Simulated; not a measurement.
A run. Input:

Input:
```yaml
crystal:
  lattice:
    - [4.1575257797, 0.0, 0.0]
    - [0.0, 4.1575257797, 0.0]
    - [0.0, 0.0, 4.1575257797]
  atoms:
    - { symbol: Ba, position: [0.5, 0.5, 0.5] }
    - { symbol: Hf, position: [0.0, 0.0, 0.0] }
    - { symbol: O, position: [0.0, 0.5, 0.0] }
    - { symbol: O, position: [0.5, 0.0, 0.0] }
    - { symbol: O, position: [0.0, 0.0, 0.5] }
kpoints:
  mp_grid: { grid: [7, 7, 7] }
  band_path:
    path:
      - [[0.0, 0.0, 0.0], [0.0, 0.5, 0.0], [0.5, 0.5, 0.0], [0.0, 0.0, 0.0], [0.5, 0.5, 0.5], [0.0, 0.5, 0.0]]  # Γ-X-M-Γ-R-X
      - [[0.5, 0.5, 0.5], [0.5, 0.5, 0.0]]  # R-M
      - [VBM, CBM]
    npoints: 18
basis: { xc_grid: 2 }
hamiltonian:
  xc: pbesol
  pseudopotentials: { kind: paw }
scf:
  n_extra_bands: 10
  convergence: { dr2_threshold: 0.0000000001 }
  occupations: { method: fixed }
checkpoint: { write: static.run }
output:
  forces: true
  stress: true
  eigenvalues: true
  cutoff_correction: 700 eV
  dos:
    e_range: [-15.0, 12.0]
    de: 0.05
    nscf_kmesh: { grid: [10, 10, 10] }
    projected: { site_lists: { cell: [Ba, Hf, O] } }
```

Output (shortened):

```
Pseudopotential: Ba, paw, valence charge 10
Pseudopotential: Hf, paw, valence charge 26
Pseudopotential: O, paw, valence charge 6
Functional definition: PBEsol
Crystal: 5 atoms, lattice volume = 71.863 Å³
Basis set: ecut = 420 eV, 1365 PW (Γ), exchange–correlation on 60×60×60 points (8 copies of the dense FFT grid, shifted against one another)
Bands: 37, of which v1, the nominal top of the filled ones, is band 27 counted from 1 (26 counted from 0)
Symmetry: 48 space group operations
Space group: Pm-3m (ITA 221), of the structure as read, at distance tolerance 4.2e-5 Å
k-points: 20 of 343
SCF iter   1: F=—  HF=-23152.660248 eV  |F-HF|=—  |Δ(HF+E_count)|=         —  Δρ=1.64e-2  dr2=1.64e-1  ethr=1.77e-3  ⟨swp⟩=4.8  Hψ=2626  notcnv=0  defer=127
preconditioner: auto → Resta (q_TF=auto, 2.601 Å⁻¹)
SCF iter   2: F=—  HF=-23152.618823 eV  |F-HF|=—  |Δ(HF+E_count)|=   4.14e-2  Δρ=3.59e-3  dr2=4.57e-3  ethr=3.04e-4  ⟨swp⟩=2.2  Hψ=1377  notcnv=0  defer=149
SCF iter   3: F=—  HF=-23152.617798 eV  |F-HF|=—  |Δ(HF+E_count)|=   1.02e-3  Δρ=1.16e-3  dr2=6.35e-4  ethr=8.46e-6  ⟨swp⟩=3.0  Hψ=1283  notcnv=0  defer=155
SCF iter   4: F=—  HF=-23152.617880 eV  |F-HF|=—  |Δ(HF+E_count)|=   8.14e-5  Δρ=4.75e-4  dr2=1.16e-4  ethr=1.18e-6  ⟨swp⟩=2.8  Hψ=1282  notcnv=0  defer=146
SCF iter   5: F=—  HF=-23152.617847 eV  |F-HF|=—  |Δ(HF+E_count)|=   3.28e-5  Δρ=8.87e-5  dr2=3.71e-6  ethr=2.15e-7  ⟨swp⟩=2.1  Hψ=1113  notcnv=0  defer=121
SCF iter   6: F=—  HF=-23152.617872 eV  |F-HF|=—  |Δ(HF+E_count)|=   2.51e-5  Δρ=3.29e-5  dr2=7.59e-7  ethr=6.87e-9  ⟨swp⟩=2.0  Hψ=1204  notcnv=0  defer=103
SCF iter   7: F=—  HF=-23152.617872 eV  |F-HF|=—  |Δ(HF+E_count)|=   1.36e-8  Δρ=4.36e-6  dr2=1.74e-8  ethr=1.41e-9  ⟨swp⟩=2.0  Hψ=1104  notcnv=0  defer=102
SCF iter   8: F=—  HF=-23152.617872 eV  |F-HF|=—  |Δ(HF+E_count)|=   1.21e-8  Δρ=2.25e-6  dr2=4.02e-9  ethr=3.22e-11  ⟨swp⟩=2.6  Hψ=1200  notcnv=0  defer=102
SCF iter  10: F=-23152.617872 eV  HF=-23152.617872 eV  |F-HF|=3.64e-12  |Δ(HF+E_count)|=  7.28e-11  Δρ=5.19e-8  dr2=1.46e-12  ethr=1.00e-12  ⟨swp⟩=14.4  Hψ=4934  notcnv=0
SCF 1 converged in 10 iterations: F = -23152.617872 eV  dr2 = 1.46e-12
NSCF: frozen V_eff on 20 k-points
NSCF: frozen V_eff on 20 k-points
NSCF: frozen V_eff on 20 k-points
NSCF: frozen V_eff on 20 k-points
NSCF: frozen V_eff on 3 k-points
NSCF: frozen V_eff on 6 k-points
NSCF: frozen V_eff on 6 k-points
NSCF: frozen V_eff on 6 k-points
NSCF: frozen V_eff on 6 k-points
NSCF: frozen V_eff on 3 k-points
NSCF: frozen V_eff on 129 k-points
NSCF: frozen V_eff on 56 k-points
SCF converged after 10 iterations
Free energy (F): -23152.617872 eV
Harris-Foulkes:  -23152.617872 eV  (|F-HF|=3.64e-12)
Internal energy: -23152.617872 eV  (E = F + TS)
E sigma→0 (E₀):  -23152.617872 eV
Estimated correction to a cutoff of 700 eV: -0.023676 eV
Fermi energy:    11.529298 eV
--- Per-component energies (eV) ---
  E_band       = -38.557711
  E_kinetic    = 1117.143333
  E_local      = -7977.063060  (includes V_loc(G=0)·N_el)
  E_nonlocal   = -1033.690210
  E_hartree    = 3632.439933
  E_xc         = -685.646573
  E_vxc        = -685.393651  (∫ρ·V_xc dr)
  E_paw        = -12405.061948  (= ΣΔE_a)
  E_vpaw       = 1275.558539  (= ΣTr[D̂ρ^β])
  E_aug_tail   = 0.007480  (compensation charges beyond the density's cutoff)
  E_ewald      = -5802.255216
  E_core_change = 1.508388  (= ΣΔE_core)
  E_smearing   =  0.000000  (= −TS)
  E_closure    =  0.000000  (closes the sum)
  Σ components = -23152.617872   (vs F -23152.617872, Δ=0.00e0)
  [band-id]    e_kinetic+e_local+e_nonlocal+2·e_hartree+e_vxc+e_vpaw+e_augmentation_tail = -38.557703   (vs E_band -38.557711, Δ=8.04e-6)
--- Forces (eV/Å), atoms counted from 1 ---
  atom   1  Ba     0.00000000     0.00000000     0.00000000
  atom   2  Hf     0.00000000     0.00000000     0.00000000
  atom   3  O      0.00000000     0.00000000     0.00000000
  atom   4  O      0.00000000     0.00000000     0.00000000
  atom   5  O      0.00000000     0.00000000     0.00000000
  max |Σ_I F_I| component: 0.0 eV/Å
--- Stress (GPa, compression-positive) ---
       -0.002820       0.000000       0.000000
        0.000000      -0.002820       0.000000
        0.000000       0.000000      -0.002820
  P = ⅓ Tr σ = -0.0028 GPa (-0.028 kbar)
--- Band table (eV; the first three rows and the last of 20) ---
  k-point 0: bands = ["-48.1136", "-16.9438", "-16.9438", "-16.9438", "-13.4142", "-4.9935", "-4.4601", "-4.4601", "1.4161", "1.4161", "1.4161", "2.0275", "2.0275", "2.0275", "2.0484", "2.0484", "2.0484", "2.0502", "9.9562", "9.9562", "9.9562", "10.5997", …
  k-point 1: bands = ["-48.1135", "-16.9715", "-16.9429", "-16.9429", "-13.3986", "-4.9809", "-4.4555", "-4.3708", "1.4344", "1.4344", "1.4629", "2.0259", "2.0259", "2.0399", "2.0479", "2.0500", "2.0501", "2.0501", "9.6004", "9.8951", "9.8951", "10.4055", …
  k-point 2: bands = ["-48.1132", "-17.0326", "-16.9409", "-16.9409", "-13.3636", "-5.0333", "-4.4451", "-4.0676", "1.4771", "1.4771", "1.5688", "2.0211", "2.0211", "2.0469", "2.0496", "2.0544", "2.0544", "2.0755", "8.6197", "9.7248", "9.7248", "10.0608", …
  k-point 19: bands = ["-48.1120", "-17.0641", "-17.0638", "-17.0638", "-13.2636", "-3.8512", "-3.7901", "-3.7901", "0.9228", "0.9228", "0.9944", "2.0503", "2.0656", "2.0663", "2.0663", "2.1324", "2.1324", "2.1364", "7.2960", "7.9527", "7.9527", "8.9465", …
```

Cost: roughly 27 core-seconds on shared cores.

The PBEsol relaxation kept the symmetry of its start. The run is not spin-polarised. Scalar-relativistic: spin–orbit coupling is off unless named, which matters more the heavier the elements.

Potentials: the later of the program's two PAW sets.

The program is a plane-wave DFT code.
